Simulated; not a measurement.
A starting guess for Nb:

```
CELL_PARAMETERS angstrom
     -1.65000     1.65000     1.65000
      1.65000    -1.65000     1.65000
      1.65000     1.65000    -1.65000
ATOMIC_POSITIONS crystal
  Nb 0.00000 0.00000 0.00000
```

What pressure does PBEsol in a plane-wave PAW code find here?

-4.2 GPa.

Cell and atoms are relaxed under the start's symmetry. What changes?

The volume shrinks by 2.5 % and the energy changes by -6 meV/atom; space group Im-3m. Structure at the end of this relaxation, on a 14×14×14 k-mesh:
```
CELL_PARAMETERS angstrom
     -1.63626     1.63626     1.63626
      1.63626    -1.63626     1.63626
      1.63626     1.63626    -1.63626
ATOMIC_POSITIONS crystal
  Nb 0.00000 0.00000 0.00000
```

The PBEsol relaxation kept the symmetry of its start. No spin polarisation was allowed.

Potentials: the later of the program's two PAW sets.
